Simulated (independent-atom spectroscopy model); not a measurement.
Calculated thin-foil intensities (RBEB ionisation, xraylib yields and rates) for an ideal detector. Only a fixed set of main lines is modelled (Kα, Kβ; from Sc Lℓ, Lη, Lα, Lβ1-4,6,15, Lγ1-3; from Gd Mα and Mβ, which are rough), and Siegbahn partners within 80 eV are merged at their weighted mean. Lines under 0.5 % are left out. Conditions: 300 keV beam, spectrum up to 40 keV.

**Question.** Every element of the compound shows at least one peak. Which elements are present, and in what ratio?

| energy (keV) | relative intensity |
| --- | --- |
| 0.525 | 100.0 |
| 3.313 | 88.6 |
| 3.485 | 1.6 |
| 3.590 | 10.2 |
| 3.780 | 0.53 |
| 3.936 | 41.3 |
| 4.221 | 18.6 |
| 4.292 | 7.7 |
| 4.508 | 5.8 |
| 4.803 | 2.7 |
| 5.065 | 1.6 |
| 28.317 | 4.2 |
| 28.612 | 7.9 |
| 32.276 | 2.3 |

In this model the signal per atom, relative to the largest, is 0.502 for the peak at 0.525, 1.00 for the peak at 3.313, 0.931 for the peak at 3.936.

**Answer.** K₄I₂O₉. Assignments: 0.525 O Kα1,2, 3.313 K Kα1,2, 3.485 I Lℓ, 3.590 K Kβ1,3, 3.780 I Lη, 3.936 I Lα1,2, 4.221 I Lβ1, 4.292 I Lβ3,4, 4.508 I Lβ2,15, 4.803 I Lγ1, 5.065 I Lγ2,3, 28.317 I Kα2, 28.612 I Kα1, 32.276 I Kβ1,3. Intensity over signal per atom gives O 100.0/0.502 ≈ 200, K 88.6/1.00 ≈ 89, I 41.3/0.931 ≈ 44, in the ratio 9 : 4 : 2.
